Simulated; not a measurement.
A starting guess for Zr3HRh:

```yaml
crystal:
  lattice:
    - [4.37000, 0.00000, 0.00000]
    - [0.00000, 4.37000, 0.00000]
    - [0.00000, 0.00000, 4.37000]
  atoms:
    - { symbol: Rh, position: [0.00000, 0.00000, 0.00000] }
    - { symbol: Zr, position: [0.50000, 0.50000, 0.00000] }
    - { symbol: Zr, position: [0.50000, 0.00000, 0.50000] }
    - { symbol: Zr, position: [0.00000, 0.50000, 0.50000] }
    - { symbol: H, position: [0.50000, 0.50000, 0.50000] }
```

**Question.** What pressure does DFT-PBE with PAW potentials find here?

**Answer.** -0.4 GPa.

**Question.** Cell and atoms are relaxed under the start's symmetry. What changes?

**Answer.** The volume shrinks by 0.4 % and the energy changes by 0 meV/atom; space group Pm-3m. Structure at the end of this first relaxation, on a coarse k-mesh:
```yaml
crystal:
  lattice:
    - [4.36485, 0.00000, 0.00000]
    - [0.00000, 4.36485, 0.00000]
    - [0.00000, 0.00000, 4.36485]
  atoms:
    - { symbol: Rh, position: [0.00000, 0.00000, 0.00000] }
    - { symbol: Zr, position: [0.50000, 0.50000, 0.00000] }
    - { symbol: Zr, position: [0.50000, 0.00000, 0.50000] }
    - { symbol: Zr, position: [0.00000, 0.50000, 0.50000] }
    - { symbol: H, position: [0.50000, 0.50000, 0.50000] }
```

The start of the workflow was typed in or built on a structure type; neither database checked (COD, Materials Project) lists it. Whether it is the stable phase at ambient conditions was not checked. The PBE relaxation kept the symmetry of its start; its stability against distortions is not shown here. The run is not spin-polarised.

Potentials: the earlier of the program's two PAW sets.
